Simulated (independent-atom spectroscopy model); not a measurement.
X-ray reflectivity of Si / TaN / MgO

Model calculation of the specular X-ray reflectivity by Parratt recursion with Névot-Croce roughness and Henke factors; no beam divergence or background; θ is the grazing angle of incidence, not 2θ. Photon energy 8047.8 eV; layers from the top.

| layer | density (g/cm³) | thickness (nm) | roughness of its top (nm) |
| --- | --- | --- | --- |
| Si | 2.02 | 30.1 | 0.39 |
| TaN | 12.38 | 27.8 | 0.55 |
| MgO | 3.58 | substrate | 0.81 |

| θ (°) | log₁₀ R |
| --- | --- |
| 0.07 | -0.01 |
| 0.09 | -0.01 |
| 0.11 | -0.01 |
| 0.13 | -0.02 |
| 0.15 | -0.02 |
| 0.17 | -0.03 |
| 0.19 | -0.04 |
| 0.21 | -0.07 |
| 0.23 | -0.20 |
| 0.25 | -0.28 |
| 0.27 | -0.11 |
| 0.29 | -0.11 |
| 0.31 | -0.15 |
| 0.33 | -0.19 |
| 0.35 | -0.16 |
| 0.37 | -0.14 |
| 0.39 | -0.16 |
| 0.41 | -0.22 |
| 0.43 | -0.32 |
| 0.45 | -0.47 |
| 0.47 | -0.77 |
| 0.49 | -0.78 |
| 0.51 | -0.87 |
| 0.53 | -1.37 |
| 0.55 | -1.93 |
| 0.57 | -1.62 |
| 0.59 | -1.34 |
| 0.61 | -1.35 |
| 0.63 | -1.67 |
| 0.65 | -2.18 |
| 0.67 | -2.11 |
| 0.69 | -2.00 |
| 0.71 | -1.90 |
| 0.73 | -1.87 |
| 0.75 | -2.07 |
| 0.77 | -2.47 |
| 0.79 | -2.47 |
| 0.81 | -2.34 |
| 0.83 | -2.37 |
| 0.85 | -2.35 |

The reflectivity stays below one half from 0.43° on. Away from its ends the grid shows 5 minima deeper than 0.02 in log₁₀ R, and log₁₀ R is -2.4 at 0.85°. Above the critical angle this step would barely resolve the fastest fringes.
